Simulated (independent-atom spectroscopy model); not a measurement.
Model calculation of the refractive index n = 1 − δ + i β from Henke atomic scattering factors, independent atoms; the tables cover 30 eV to 30 keV.

The intended calculation: Cs₂CrF₆, density 3.906 g/cm³, photon energy 929.7 eV.

Task: This was typed. What does the program do?

```yaml
formula: Cs2CrF6
density: 3.906   # g/cm3
photon_energy: 0.9297   # eV
```

Result: It refuses the input: photon energy outside the tables. The energy was typed in keV where eV is read. The sound input gives δ = 5.745e-04 and β = 3.466e-04.
